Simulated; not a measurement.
Input file for the program:

Input:
```yaml
crystal:
  lattice:
    - [4.6838456613, 0.0, 0.0]
    - [-2.3419228307, 4.0563293301, 0.0]
    - [0.0, 0.0, 27.0]
  periodic: [true, true, false]
  atoms:
    - { symbol: Cd, position: [0.3333333333, 0.6666666667, 0.5075754003] }
    - { symbol: Te, position: [0.6666666667, 0.3333333333, 0.4924245997] }
kpoints:
  mp_grid: { grid: [12, 12, 1] }
hamiltonian:
  xc: r2scan
  dispersion: d4
  pseudopotentials: { kind: paw }
scf:
  occupations: { method: fixed }
checkpoint: { read: static.run }
output: { write_density: true, elf: true, volumetric_format: npy }
```

Output (shortened):

```
Pseudopotential: Cd, paw, valence charge 20
Pseudopotential: Te, paw, valence charge 16
Functional definition: r2SCAN
Crystal: 2 atoms, lattice volume = 512.979 Å³
Basis set: ecut = 500 eV, 13053 PW (Γ), exchange–correlation on 144×144×800 points (64 copies of the dense FFT grid, shifted against one another)
Bands: 22, of which v1, the nominal top of the filled ones, is band 18 counted from 1 (17 counted from 0)
Symmetry: 6 space group operations
Space group: P3m1 (ITA 156), of the structure as read, at distance tolerance 8.0e-5 Å
k-points: 19 of 144 (time reversal used)
Stability of the state it starts from, as read at its close in the unpolarized treatment …
iter 1 solved again at ethr=7.21e-7 eV; its pass at ethr=3.10e-3 eV (dr2=2.59e-4 eV) is discarded
SCF iter   1: F=—  HF=-15263.613949 eV  |F-HF|=—  |Δ(HF+E_count)|=         —  Δρ=1.18e-6  dr2=8.51e-9  dr2_τ=1.84e-10  ethr=7.21e-7  ⟨swp⟩=5.8  Hψ=3752  notcnv=0  defer=38
preconditioner: auto → Resta (q_TF=auto, 1.752 Å⁻¹)
SCF iter   2: F=—  HF=-15263.613892 eV  |F-HF|=—  |Δ(HF+E_count)|=   5.69e-5  Δρ=8.75e-7  dr2=7.09e-9  dr2_τ=2.17e-10  ethr=2.36e-11  ⟨swp⟩=23.7  Hψ=3430  notcnv=0
SCF iter   3: F=-15263.613892 eV  HF=-15263.613892 eV  |F-HF|=1.06e-9  |Δ(HF+E_count)|=   1.69e-9  Δρ=4.99e-7  dr2=1.61e-9  dr2_τ=4.11e-11  ethr=1.97e-11  ⟨swp⟩=1.8  Hψ=1073  notcnv=0
SCF 1 converged in 3 iterations: F = -15263.613892 eV  dr2 = 1.61e-9
SCF converged after 3 iterations
Stability not checked: this state was not tested for a lower state beside it, because too few of the mixer's solves of this state at the end of the SCF gave a …
Free energy (F): -15263.613892 eV
Harris-Foulkes:  -15263.613892 eV  (|F-HF|=1.06e-9)
Internal energy: -15263.613892 eV  (E = F + TS)
E sigma→0 (E₀):  -15263.613892 eV
Fermi energy:    -5.669829 eV
--- Per-component energies (eV) ---
  E_band       = -1275.474489
  E_kinetic    = 684.939838
  E_local      = -42749.806263  (includes V_loc(G=0)·N_el)
  E_nonlocal   = -275.920432
  E_hartree    = 21175.487157
  E_xc         = -282.574830
  E_vxc        = -356.946356  (∫ρ·V_xc dr)
  E_paw        = -8792.910988  (= ΣΔE_a)
  E_vpaw       = -953.399153  (= ΣTr[D̂ρ^β])
  E_aug_tail   = -0.000033  (compensation charges beyond the density's cutoff)
  E_vtau       = 24.681481  (kinetic-family band-sum trace: ∫τ·v_τ [+ j·A + Jᵃ·Aᵃ] dr)
  E_ewald      = 14977.549359
  E_disp       = -0.097785  (pairwise vdW)
  E_core_change = -0.279915  (= ΣΔE_core)
  E_smearing   =  0.000000  (= −TS)
  E_closure    =  0.000000  (closes the sum)
  Σ components = -15263.613892   (vs F -15263.613892, Δ=0.00e0)
  [band-id]    e_kinetic+e_local+e_nonlocal+2·e_hartree+e_vxc+e_vpaw+e_augmentation_tail+e_vtau = -1275.476606   (vs E_band -1275.474489, Δ=-2.12e-3)
--- Band table (eV; the first three rows and the last of 19) ---
  k-point 0: bands = ["-110.3851", "-70.5810", "-70.5132", "-70.5132", "-41.9428", "-41.9428", "-41.8238", "-41.8238", "-41.7959", "-16.4105", "-14.0331", "-14.0331", "-13.7312", "-13.7312", "-13.5145", "-6.9219", "-5.6698", "-5.6698", "-3.9861", "-0.8869 …
  k-point 1: bands = ["-110.3851", "-70.5810", "-70.5132", "-70.5132", "-41.9428", "-41.9428", "-41.8238", "-41.8238", "-41.7959", "-16.3897", "-14.0244", "-14.0236", "-13.7349", "-13.7314", "-13.5046", "-6.9107", "-6.1401", "-5.7677", "-3.5259", "-0.8454 …
  k-point 2: bands = ["-110.3851", "-70.5810", "-70.5132", "-70.5132", "-41.9430", "-41.9428", "-41.8238", "-41.8238", "-41.7958", "-16.3328", "-13.9978", "-13.9976", "-13.7445", "-13.7320", "-13.4744", "-7.2301", "-6.5688", "-6.0147", "-2.8602", "-0.8072 …
  k-point 18: bands = ["-110.3851", "-70.5810", "-70.5132", "-70.5132", "-41.9432", "-41.9431", "-41.8239", "-41.8239", "-41.7954", "-16.0690", "-13.8658", "-13.8630", "-13.7741", "-13.7454", "-13.1400", "-9.3145", "-7.8951", "-5.7918", "-2.0062", "0.0770", "0.6181", "1.7402"]
  ° read free of the cell's end (the report's vacuum.weakly_bound_levels)
```

Cost: roughly 100 core-seconds on shared cores.

The layer was typed in or built on a layer type; whether it exists free-standing was not checked. Symmetry was held in the r²SCAN+D4 relaxation; its stability against distortions is not shown here. Scalar-relativistic: spin–orbit coupling is off unless named, which matters more the heavier the elements.

Potentials: the later of the program's two PAW sets.

The program is a plane-wave DFT code.
